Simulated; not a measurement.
**Si started midway between two neighbours in bixbyite In2O3, 81 atoms, charge +1**

Computed with an electronic-structure code, DFT, PBEsol, PAW, plane waves.

Command:

```sh
dft run in.yaml --threads 4 --pin off --max-ram 42750MiB --runs-dir r --events-out ev --progress --plain --backend cuda --devices 0, --max-vram 37GiB
```

The input less its lattice and atoms (starting moments on atoms near the defect: 1 μB in all):

```yaml
crystal:
  symmetry: { detect: false }
kpoints:
  mp_grid: { grid: [1, 1, 1], shift: [0.25, 0.25, 0.25] }
hamiltonian:
  xc: pbesol
total_charge: 1
magnetization:
  spin_polarized: true
scf:
  occupations: { method: fermi_dirac, width: 0.01 }
relax:
  f_tol: 0.03
  max_steps: 80
  escape_saddle: false
  adjacent_minimum: "off"
output:
  forces: true
  eigenvalues: true
  populations: true
  charged_corrections: { epsilon: 9 }
  write_density: true
  write_potential: true
  elf: true
  volumetric_format: npy
```

Start:

```xyz
81
Lattice="10.1614 0.0000 0.0000 0.0000 10.1614 0.0000 0.0000 0.0000 10.1614" Properties=species:S:1:pos:R:3 pbc="T T T"
In    2.5148    2.5556    2.5353
In    4.7209    0.0352    2.5505
In    0.3649    0.0104    7.6427
In    2.5273    4.7572    0.0161
In    7.6140    0.3296    0.0152
In    0.0128    2.5413    4.7361
In   10.1488    7.6376    0.3472
In    0.3371    5.0763    2.5136
In    2.5248    0.3297    5.0406
In    5.0746    2.5458    0.3331
In    5.4134    5.0606    2.5480
In    7.5808    5.4270   10.1299
In    2.5353    9.8489   10.1591
In    5.0791    2.5881    5.4689
In    5.4399   10.1376    7.6195
In    9.8301   10.1061    2.5380
In    7.6491    2.5397    2.5389
In    7.6287    4.7381    5.0973
In    2.5150    5.4223    5.0678
In    0.0217    7.5974    5.4264
In   10.1195    2.5521    9.8025
In    2.5648    7.5978    2.5328
In    5.5100    8.0470    4.1304
In    2.5525    2.5387    7.6700
In    4.7099    5.0762    7.6247
In    7.5937    7.6219    7.6264
In    2.5510    7.6476    7.6167
In    7.6114    7.6040    2.5273
In    7.6694    2.5495    7.6197
In    9.8014    5.0391    7.5882
In    7.6089    9.7966    5.0901
In    5.0855    7.6373    9.7888
O     3.9694    1.5767    3.8745
O     6.2145    3.5225    3.8959
O     1.1013    1.5524    6.2667
O     3.8632    3.9697    1.5584
O     3.8842    6.2014    3.5128
O     6.2766    1.1364    1.5579
O     1.5929    3.8902    3.9731
O     3.4735    3.8859    6.1501
O     1.5974    6.2825    1.1366
O     1.0920    3.5164    1.1858
O     1.2183    1.1335    3.5127
O     3.4778    1.2196    1.1012
O     6.1655    6.6492    1.1813
O     3.9556    8.5770    1.2082
O     8.6043    8.9608    1.1436
O     6.6530    3.9057    1.0919
O     8.9404    1.1181    8.6024
O     6.6098    1.2162    6.1789
O     8.6035    1.2208    3.9721
O     3.8462    1.1194    6.6494
O     9.0900    3.5411    6.3336
O     9.0799    1.5395    1.1885
O     8.9490    3.9397    3.5241
O     8.9991    6.2341    1.5608
O     1.0875    8.5951    8.9578
O     1.2348    6.2031    6.6716
O     1.1896    3.9834    8.6101
O     1.1044    6.6735    3.9194
O     6.2571    9.0617    3.4956
O     1.2424    9.0585    1.5676
O     3.5304    8.9463    3.9526
O     1.5062    8.9388    6.2173
O     3.5295    6.2525    9.0282
O     3.9548    3.5225    8.9468
O     6.2132    1.5646    8.9836
O     1.5473    1.1839    9.0433
O     9.0815    6.6323    8.9756
O     8.9728    9.0266    6.6616
O     6.6422    8.9657    9.0426
O     6.2024    8.5912    6.2965
O     3.5118    6.2460    6.8608
O     9.0641    8.5988    3.8843
O     6.2512    6.2308    8.5661
O     6.2756    3.9657    6.6343
O     3.9083    9.0260    8.6132
O     8.5909    6.3172    6.1919
O     6.6584    6.2895    3.9428
O     8.5923    3.8695    9.0360
Si    4.5337    7.1416    5.4985
```

Steps:

```csv
step,energy less the first (eV),largest force component (eV/Å)
start,0.000,36.625
1,-10.572,9.429
2,-15.214,3.317
3,-16.471,1.752
4,-17.142,2.103
5,-17.989,2.039
6,-18.771,0.955
7,-19.665,0.808
8,-20.168,0.636
9,-20.716,1.313
10,-21.421,0.510
11,-21.436,0.508
12,-21.438,1.118
13,-21.467,0.167
14,-21.475,0.046
15,-21.475,0.016
```

End:

```
In O Si
1.0
    10.16144    0.00000    0.00000
     0.00000   10.16144    0.00000
     0.00000    0.00000   10.16144
In O Si
32 48 1
Cartesian
  2.5000 2.5279 2.5468
  4.6970 0.0484 2.5181
  0.3553 0.0433 7.6067
  2.4812 4.7040 0.0288
  7.6081 0.4024 0.0274
  10.1095 2.5729 4.7344
  0.0416 7.6210 0.3696
  0.3281 5.0611 2.5661
  2.5128 0.3361 5.0703
  5.0563 2.4896 0.3792
  5.4161 5.0177 2.4497
  7.7510 5.3283 0.0987
  2.5129 9.8321 0.0035
  5.0573 2.5221 5.4124
  5.3596 0.0751 7.6804
  9.8193 0.0384 2.5229
  7.6041 2.5651 2.5874
  7.5260 4.8566 5.1087
  2.5030 5.3976 5.0507
  0.0103 7.6454 5.3780
  10.1342 2.5389 9.8207
  2.4807 7.6248 2.5058
  5.0753 7.6015 4.2551
  2.4415 2.5162 7.5944
  4.6303 4.7852 7.7799
  7.9639 7.8748 7.8519
  2.4663 7.6102 7.6766
  7.6749 7.6655 2.4137
  7.6245 2.4989 7.5900
  9.8091 5.0661 7.5709
  7.6254 9.8494 5.0189
  5.0365 7.6540 9.8065
  3.9335 1.5674 3.8873
  6.1648 3.5508 3.9221
  1.0630 1.5815 6.2551
  3.8574 3.9274 1.5569
  3.8228 6.1167 3.4518
  6.2677 1.1274 1.5967
  1.5408 3.8659 3.9683
  3.4671 3.9166 6.2116
  1.5688 6.2733 1.1095
  1.0766 3.5066 1.2114
  1.1771 1.1193 3.5234
  3.4712 1.1864 1.1246
  6.2450 6.5854 0.9706
  3.9714 8.5709 1.2209
  8.6234 8.9859 1.0521
  6.6475 3.8344 1.1035
  8.9408 1.1083 8.5878
  6.6011 1.1203 6.1888
  8.5813 1.2286 3.9566
  3.8334 1.1382 6.6486
  8.9659 3.5610 6.2540
  9.0188 1.6012 1.2131
  8.9124 4.0178 3.5438
  9.0144 6.2065 1.5731
  1.0590 8.5906 8.9470
  1.2351 6.1906 6.6221
  1.1610 3.9677 8.5832
  1.1173 6.6485 3.8721
  6.3130 9.0959 3.4438
  1.1949 9.0670 1.5573
  3.4822 8.9636 3.9045
  1.5642 8.9598 6.2026
  3.5442 6.1898 9.0362
  3.8360 3.3499 9.0359
  6.1813 1.5956 8.9707
  1.5316 1.1927 9.0512
  9.0683 6.5824 9.0241
  8.9721 9.1556 6.5726
  6.6457 9.0039 9.0693
  6.1215 8.5415 6.3873
  4.0416 6.8178 6.3747
  9.0366 8.6155 3.8448
  6.1183 6.4806 8.1102
  6.2195 3.8902 6.7276
  3.8465 9.0372 8.6068
  8.5950 6.3897 6.2497
  6.7129 6.2604 3.6536
  8.5691 3.8741 9.0124
  5.7055 6.9343 6.5623
```

The calculation finished and met its thresholds.

Time: 38 s of wall time on one NVIDIA H100 with 4 processor threads, on a host shared with other runs; peak host memory 1.6 GiB.

How much energy did the relaxation gain, and which atom moved most?

21.48 eV in 15 steps, from a start with small random displacements (neighbours that lie too close to an added atom are first pushed off); atom 81 (Si) moved 1.60 Å, the median atom 0.07 Å (drift of the whole cell removed).

The moment started at 1 μB and ended at 1.0 μB; no other spin state is shown. The one k point has no symmetry partners, which can distort the end along one axis.
